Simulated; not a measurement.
Ga$_{3}$Ni$_{2}$:
```
CELL_PARAMETERS angstrom
      4.07699     0.00000     0.00000
     -2.03849     3.53077     0.00000
      0.00000     0.00000     4.91708
ATOMIC_POSITIONS crystal
  Ga 0.66667 0.33333 0.36025
  Ga 0.33333 0.66667 0.63975
  Ga 0.00000 0.00000 0.00000
  Ni 0.66667 0.33333 0.85870
  Ni 0.33333 0.66667 0.14130
```

Relaxed with PBE. Special points in fractions of this cell's reciprocal vectors: Γ (0.000, 0.000, 0.000); M (0.500, 0.000, 0.000); K (0.333, 0.333, 0.000); A (0.000, 0.000, 0.500); L (0.500, 0.000, 0.500); H (0.333, 0.333, 0.500).

Q: List the band energies nearest the Fermi level at these points for DFT-PBE with PAW potentials.

A: In eV from the Fermi level; about four levels below and three above (degenerate sets whole), none deeper than 8.9 eV; points with the same levels are listed once.

| k | below | above |
|---|---|---|
| Γ | -1.46 -1.46 -1.31 -0.98 | 1.40 1.40 2.94 |
| M | -1.67 -1.36 -1.35 -1.26 | 0.96 1.18 3.12 |
| K | -1.59 -1.59 -0.89 -0.89 | 1.23 1.98 1.98 |
| A | -1.61 -1.61 -1.55 -1.55 | 1.34 2.65 2.65 |
| L | -1.49 -1.45 -0.99 -0.21 | 1.41 1.65 2.61 |
| H | -1.47 -1.21 -1.21 -0.10 | 6.07 6.89 6.89 |

Space group P-3m1 (La2O3 or Ni2Al3 type). The workflow started from a Materials Project entry (that database holds measured and hypothetical structures alike); the Crystallography Open Database files this formula in space group No. 164, but the cells were not matched. Its standing as an ambient phase is unchecked. The PBE relaxation kept the symmetry of its start; whether a distortion lowers the energy is not shown. No spin polarisation was allowed. Scalar-relativistic: spin–orbit coupling is off unless named, which matters more the heavier the elements.

Potentials: the later of the program's two PAW sets.
